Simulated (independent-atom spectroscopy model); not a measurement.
Simulated ion backscattering from a thin film (Rutherford cross sections with L'Ecuyer screening, mean atomic weights, no energy loss or resonances); ideal resolution, and atoms about as light as the ion give no peak. Conditions: 2 MeV ⁴He ions, scattering angle 170°.

Q: Every element of the compound shows at least one peak. Which elements are present, and in what ratio?

| energy (keV) | relative intensity |
| --- | --- |
| 147 | 0.48 |
| 725 | 26.5 |
| 1434 | 28.0 |
| 1472 | 100.0 |

In this model the signal per atom, relative to the largest, is 0.00714 for the peak at 147, 0.0992 for the peak at 725, 0.839 for the peak at 1434, 1.00 for the peak at 1472.

A: Li₂TiCr₃O₈. Assignments: 147 Li, 725 O, 1434 Ti, 1472 Cr. Intensity over signal per atom gives Li 0.48/0.00714 ≈ 67, O 26.5/0.0992 ≈ 270, Ti 28.0/0.839 ≈ 33, Cr 100.0/1.00 ≈ 100, in the ratio 2 : 8 : 1 : 3.
